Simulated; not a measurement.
A run. Input:

Input:
```yaml
crystal:
  lattice:
    - [1.4302477824, -5.339522405, 0.0]
    - [1.4302477824, 5.339522405, 0.0]
    - [0.0, 0.0, 4.541243477]
  atoms:
    - { symbol: Ag, position: [0.6626809172, 0.3373190828, 0.25] }
    - { symbol: Al, position: [0.923498366, 0.076501634, 0.25] }
    - { symbol: Ag, position: [0.3373190828, 0.6626809172, 0.75] }
    - { symbol: Al, position: [0.076501634, 0.923498366, 0.75] }
kpoints:
  mp_grid: { grid: [15, 15, 9] }
basis: { xc_grid: 2 }
hamiltonian:
  xc: pbe
  pseudopotentials: { kind: paw }
scf:
  occupations: { method: gaussian, width: 0.1 }
relax:
  f_tol: 0.01
  max_steps: 60
  cell: { stress_tol: 0.015 }
output: { eigenvalues: true }
```

Output (shortened):

```
Pseudopotential: Ag, paw, valence charge 19
Pseudopotential: Al, paw, valence charge 3
Functional definition: PBE
Crystal: 4 atoms, lattice volume = 69.362 Å³
Basis set: ecut = 420 eV, 1351 PW (Γ), exchange–correlation on 80×80×64 points (8 copies of the dense FFT grid, shifted against one another)
Bands: 27, of which v1, the nominal top of the filled ones, is band 22 counted from 1 (21 counted from 0)
Symmetry: 8 space group operations
Space group: Cmcm (ITA 63), of the structure as read, at distance tolerance 4.1e-5 Å
k-points: 320 of 2025
SCF 1 converged in 7 iterations: F = -16255.983263 eV  dr2 = 2.79e-9
relax step   1: F+E_penalty+E_count = -16255.98326338 eV  Δ(F+E_penalty+E_count) = +0.000e0 eV  max|allowed force component| = 7.618e-3 eV/Å  Δτ_max = 0.0000 Å  P = -0.041 GPa  Ω = 69.362 Å³  (7 SCF iters, dr2 threshold 1.00e-7 eV, accepted)
Crystal: 4 atoms, lattice volume = 69.331 Å³
SCF 2 converged in 5 iterations: F = -16255.983534 eV  dr2 = 8.27e-9
relax step   2: F+E_penalty+E_count = -16255.98353430 eV  Δ(F+E_penalty+E_count) = -2.709e-4 eV  max|allowed force component| = 3.115e-3 eV/Å  Δτ_max = 0.0043 Å  P = -0.001 GPa  Ω = 69.331 Å³  energy of the carried Pulay correction = +1.301e-5 eV  (5 SCF …
Crystal: 4 atoms, lattice volume = 69.335 Å³
Basis set: ecut = 420 eV, 1343 PW (Γ), exchange–correlation on 80×80×64 points (8 copies of the dense FFT grid, shifted against one another)
SCF 3 converged in 5 iterations: F = -16255.983633 eV  dr2 = 3.73e-9
relax step   3: F+E_penalty+E_count = -16255.98363259 eV  Δ(F+E_penalty+E_count) = -9.829e-5 eV  max|allowed force component| = 4.472e-3 eV/Å  Δτ_max = 0.0013 Å  P = -0.022 GPa  Ω = 69.335 Å³  energy of the carried Pulay correction = +1.128e-5 eV  (5 SCF …
Crystal: 4 atoms, lattice volume = 69.224 Å³
SCF 4 converged in 6 iterations: F = -16255.983715 eV  dr2 = 1.16e-9
relax step   4: F+E_penalty+E_count = -16255.98371539 eV  Δ(F+E_penalty+E_count) = -8.280e-5 eV  max|allowed force component| = 1.001e-2 eV/Å  Δτ_max = 0.0043 Å  P = +0.081 GPa  Ω = 69.224 Å³  energy of the carried Pulay correction = +5.709e-5 eV  (6 SCF …
Crystal: 4 atoms, lattice volume = 69.258 Å³
SCF 5 converged in 6 iterations: F = -16255.983645 eV  dr2 = 6.03e-9
relax step   5: F+E_penalty+E_count = -16255.98364479 eV  Δ(F+E_penalty+E_count) = +7.060e-5 eV  max|allowed force component| = 2.057e-2 eV/Å  Δτ_max = 0.0082 Å  P = +0.014 GPa  Ω = 69.258 Å³  energy of the carried Pulay correction = +4.351e-5 eV  (6 SCF …
Crystal: 4 atoms, lattice volume = 69.284 Å³
SCF 6 converged in 8 iterations: F = -16255.983735 eV  dr2 = 2.38e-12
relax step   6: F+E_penalty+E_count = -16255.98373479 eV  Δ(F+E_penalty+E_count) = -1.940e-5 eV  max|allowed force component| = 7.072e-4 eV/Å  Δτ_max = 0.0032 Å  P = -0.006 GPa  Ω = 69.284 Å³  energy of the carried Pulay correction = +3.268e-5 eV  (8 SCF iters, accepted)
Crystal: 4 atoms, lattice volume = 69.284 Å³
SCF 7 converged in 5 iterations: F = -16255.983705 eV  dr2 = 3.37e-12
relax step   7: F+E_penalty+E_count = -16255.98370480 eV  Δ(F+E_penalty+E_count) = +2.999e-5 eV  max|allowed force component| = 6.966e-4 eV/Å  Δτ_max = 0.0000 Å  P = -0.006 GPa  Ω = 69.284 Å³  stress off target by 1.21e-2 GPa  SCF on the basis re-selected at …
SCF converged after 5 iterations
Stability not checked: this state was not tested for a lower state beside it, because too few of the mixer's solves of this state at the end of the SCF gave a …
Free energy (F): -16255.983705 eV
Harris-Foulkes:  -16255.983705 eV  (|F-HF|=1.82e-12)
Internal energy: -16255.976678 eV  (E = F + TS)
E sigma→0 (E₀):  -16255.980191 eV
Entropy (-TS):   -0.007027 eV (-1.757 meV/atom)
Fermi energy:    12.809301 eV
--- Per-component energies (eV) ---
  E_band       = -629.771014
  E_kinetic    = 1096.952395
  E_local      = -6344.138970  (includes V_loc(G=0)·N_el)
  E_nonlocal   = 178.733320
  E_hartree    = 2896.431771
  E_xc         = -448.947932
  E_vxc        = -527.454420  (∫ρ·V_xc dr)
  E_paw        = -8736.491700  (= ΣΔE_a)
  E_vpaw       = -826.727448  (= ΣTr[D̂ρ^β])
  E_aug_tail   = 0.000626  (compensation charges beyond the density's cutoff)
  E_ewald      = -4898.516188
  E_smearing   = -0.007027  (= −TS)
  E_closure    = 0.000000  (closes the sum)
  Σ components = -16255.983705   (vs F -16255.983705, Δ=0.00e0)
--- Forces (eV/Å), atoms counted from 1 ---
  atom   1  Ag     0.00000000     0.00040695     0.00000000
  atom   2  Al     0.00000000    -0.00069663     0.00000000
  atom   3  Ag     0.00000000    -0.00040695     0.00000000
  atom   4  Al     0.00000000     0.00069663     0.00000000
  max |Σ_I F_I| component: 0.00e0 eV/Å
--- Stress (GPa, compression-positive) ---
       -0.012104       0.000000       0.000000
        0.000000      -0.007766       0.000000
        0.000000       0.000000       0.003109
  P = ⅓ Tr σ = -0.0056 GPa (-0.056 kbar)
--- Band table (eV; the first three rows and the last of 320) ---
  k-point 0: bands = ["-80.1867", "-80.1850", "-43.6720", "-43.6664", "-43.6617", "-43.6496", "-43.5869", "-43.5820", "2.6988", "5.4643", "6.2212", "6.5703", "6.7018", "7.2924", "7.6763", "7.8849", "7.9947", "8.1114", "8.2057", "9.3116", "9.8147", "9.9539", …
  k-point 1: bands = ["-80.1866", "-80.1850", "-43.6720", "-43.6673", "-43.6607", "-43.6498", "-43.5867", "-43.5821", "2.7903", "5.4673", "6.2150", "6.5485", "6.7367", "7.2439", "7.7087", "7.8719", "7.9765", "8.1287", "8.2155", "9.2254", "9.3770", "9.9243", …
  k-point 2: bands = ["-80.1865", "-80.1852", "-43.6720", "-43.6688", "-43.6586", "-43.6505", "-43.5863", "-43.5826", "3.0607", "5.4306", "6.1911", "6.4835", "6.8461", "7.1593", "7.7403", "7.8468", "7.9344", "8.1666", "8.2343", "8.2590", "9.5639", "9.9923", …
  k-point 319: bands = ["-80.1860", "-80.1857", "-43.6719", "-43.6714", "-43.6542", "-43.6525", "-43.5849", "-43.5840", "4.6512", "5.1995", "6.0930", "6.3105", "6.8514", "6.8786", "7.2130", "7.3038", "7.8667", "7.8850", "8.2023", "8.2077", "8.3989", "8.5425", …
--- Relaxed structure (6 steps of the walk, 5 accepted, 1 SCFs on fresh bases) ---
  F+E_penalty+E_count = -16255.98370480 eV   max|allowed force component| = 6.966e-4 eV/Å   (the final SCF, on the basis selected at the relaxed cell)
  cell:  # Å, volume = 69.2840 Å³
    - [1.4361071350114127, -5.303377765328632, 0.0]
    - [1.4361071350114127, 5.303377765328632, 0.0]
    - [0.0, 0.0, 4.548453697959929]
  atoms:
    - { symbol: Ag, position: [0.6629202182442189, 0.3370797817557812, 0.25] }
    - { symbol: Al, position: [0.9240040559558784, 0.07599594404412163, 0.25] }
    - { symbol: Ag, position: [0.3370797817557812, 0.6629202182442189, 0.7500000000000001] }
    - { symbol: Al, position: [0.07599594404412163, 0.9240040559558784, 0.7500000000000001] }
```

Cost: about 4 core-minutes (a rough figure) on shared cores.

The start of the workflow was typed in or built on a structure type; neither database checked (COD, Materials Project) lists it. Whether it is the stable phase at ambient conditions was not checked. The PBE relaxation kept the symmetry of its start; whether a distortion lowers the energy is not shown. The run is not spin-polarised. Spin–orbit coupling is left out wherever it is not named.

Potentials: the later of the program's two PAW sets.

The program is a plane-wave DFT code.
